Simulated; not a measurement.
Q: P2Ru in space group Pnnm (No. 58; P on 4g, Ru on 2a) is relaxed with LDA (plane waves, PAW). What lattice parameters of the conventional cell result?

A: a = 5.077 Å, b = 5.839 Å, c = 2.850 Å.

Q: Give the free coordinates with the occupied sites.

A: In one choice of origin and axes:

| atom | site | symmetry | x | y | z |
|---|---|---|---|---|---|
| P | 4g | ..m | 0.1627 | 0.3719 | 0.0000 |
| Ru | 2a | ..2/m | 0.0000 | 0.0000 | 0.0000 |

Q: Is it a metal or does it have a gap at this level?

A: A gap of 0.45 eV, indirect.

The workflow started from a Materials Project entry (that database holds measured and hypothetical structures alike); the Crystallography Open Database files this formula in space group No. 58, but the cells were not matched. Its standing as an ambient phase is unchecked. The LDA relaxation kept the symmetry of its start; whether a distortion lowers the energy is not shown. The run is not spin-polarised. Scalar-relativistic: spin–orbit coupling is off unless named, which matters more the heavier the elements.

Potentials: the later of the program's two PAW sets.
